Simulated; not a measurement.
**GaSb, first-principles data**

GaSb:
```
GaSb
1.0
    4.34526     0.00000     0.00000
   -2.17263     3.76311     0.00000
    0.00000     0.00000     9.41334
Ga Sb
3 3
Direct
  0.50044   0.00000   0.66667
  0.00000   0.50044   0.33333
  0.49956   0.49956   0.00000
  0.50029   0.00000   0.16667
  0.00000   0.50029   0.83333
  0.49971   0.49971   0.50000
```

Space group P6_222 (No. 180); conventional cell a = 4.345 Å, b = 4.345 Å, c = 9.413 Å, α = 90.00°, β = 90.00°, γ = 120.00°.

Method: DFT-PBEsol with PAW potentials. Geometry: relaxed at this level of theory. Other levels are named where they apply.

### Cell and energy

- Volume per atom: 25.65 Å³
- Density: 6.20 g/cm³
- Formation energy from the elements (no fitted shifts): -0.009 eV/atom

### Electronic structure

- Electronic character: metallic (no gap)
- Density of states at the Fermi level: 0.04 states/eV per atom (mean over ±0.08 eV)

The start of the workflow was typed in or built on a structure type; neither database checked (COD, Materials Project) lists it. It is not the phase usual at ambient conditions (space group No. 216). The cell was relaxed with PBEsol under the symmetry of its start; its stability against distortions is not shown here. A small band overlap can be real or an error of a semilocal functional. Point labels and valley counts follow the cell and symmetry of the run, lower than the named group. The references are the lowest solids computed at this level, not always the standard phases. Spin–orbit coupling is left out wherever it is not named.

Potentials: the earlier of the program's two PAW sets. The files were generated under PBE; for other functionals the program regenerates the frozen cores, and for LDA and PBEsol the local potential too.
